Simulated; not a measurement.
GaN in space group P-6m2 (No. 187; Ga on 1a, N on 1f) at seven volumes, PBEsol (plane waves, PAW), shape and atoms relaxed at each. One row is withheld.

| V (Å³/atom) | P (GPa) |
|---|---|
| 9.044 | ? |
| 9.342 | 13.66 |
| 9.640 | 6.25 |
| 9.939 | -0.01 |
| 10.237 | -5.29 |
| 10.535 | -9.69 |
| 10.833 | -13.28 |

**Question.** Fit the shown pressures and predict the withheld one.

**Answer.** P = (3/2)B₀(x^(7/2) − x^(5/2))[1 + (3/4)(B′ − 4)(x − 1)] with x = (V₀/V)^(2/3). Least squares on the six rows gives V₀ = 9.937 Å³/atom, B₀ = 190 GPa, B′ = 4.89. At V = 9.044, x = 1.0648 and P = 22.54 GPa. The run itself gave 22.45 GPa.

A made-up cell: these elements were put on the sites of a structure type; neither database checked (COD, Materials Project) lists it. It is not the phase usual at ambient conditions (space group No. 186, 216). The PBEsol relaxation kept the symmetry of its start. At this level the phase is dynamically unstable (imaginary phonons).

Potentials: the earlier of the program's two PAW sets. The files were generated under PBE; for other functionals the program regenerates the frozen cores, and for LDA and PBEsol the local potential too.
